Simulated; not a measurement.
Clean, relaxed (101) surface of Sn, space group I4/mmm (No. 139) (top face towards +c; held atoms: 1, 2, 3, 4):

```
Sn
1.0
     6.51328    0.00000    0.00000
    -3.25664    6.01076    0.00000
     0.00000    0.00000   21.47446
Sn
12
Direct
  0.14677 0.29355 0.37254
  0.14677 0.79355 0.37254
  0.64677 0.29355 0.37254
  0.64677 0.79355 0.37254
  0.30604 0.61209 0.49033
  0.30604 0.11209 0.49033
  0.80604 0.61209 0.49033
  0.80604 0.11209 0.49033
  0.46718 0.93436 0.60825
  0.46718 0.43436 0.60825
  0.96718 0.93436 0.60825
  0.96718 0.43436 0.60825
```

Level of theory: DFT PBE+D3(BJ), scalar-relativistic, plane waves, PAW. Cutoff 420 eV; k points 3×3×1 on the computed 20-atom cell (Γ-centred); Gaussian smearing, width 0.10 eV; no spin polarisation. The cell repeats along c with a dipole correction in the vacuum.

C2F6 is put on the top face, one molecule per 39.1 Å², and relaxed from 2 starts; the cell is lengthened along c to keep the vacuum. E_ads is per molecule, from the clean relaxed slab and the free relaxed molecule; negative means bound; no zero-point or thermal terms, forces under 0.04 eV/Å, and the free molecule is spin-polarised where open-shell. Heights count from the highest slab atom. Δp counts per cell along +c.

| start | E_ads (eV) | molecule | lowest atom's height (Å) | shortest contact | Δφ top (eV) | Δp (e·Å) |
| --- | --- | --- | --- | --- | --- | --- |
| heteroatom down, lowest atom F over a bridge Sn-Sn site | -0.19 | whole | 3.30 | F–Sn 3.67 Å | -0.08 | +0.018 |
| flat, lowest atom F over a hollow Sn-Sn-Sn site | -0.19 | whole | 3.29 | F–Sn 3.73 Å | -0.10 | +0.019 |

Each end is the local minimum that its start leads to.

The reference crystal is a form of Sn, which isn't its usual structure.

Wall times, where recorded: PBE+D3(BJ) cell relaxation, 2.8 s on 4 threads of AMD EPYC 9R14 (Zen 4); PBE+D3(BJ) single point (3 runs, 8 to 20 atoms), 5.2 to 26 s each on 4 threads of Arm Neoverse V1; PBE+D3(BJ) relaxation (3 runs, 12 to 20 atoms), 58 s to 15 min each on 4 threads of Arm Neoverse V1. Launch command of the longest: `dft run input.yaml --threads 4 --pin off --max-ram 10240MiB --backend cpu --events-out ev --progress --plain --runs-dir out`. Each time covers all that its run computed. The hosts were shared, and the program was a development build.
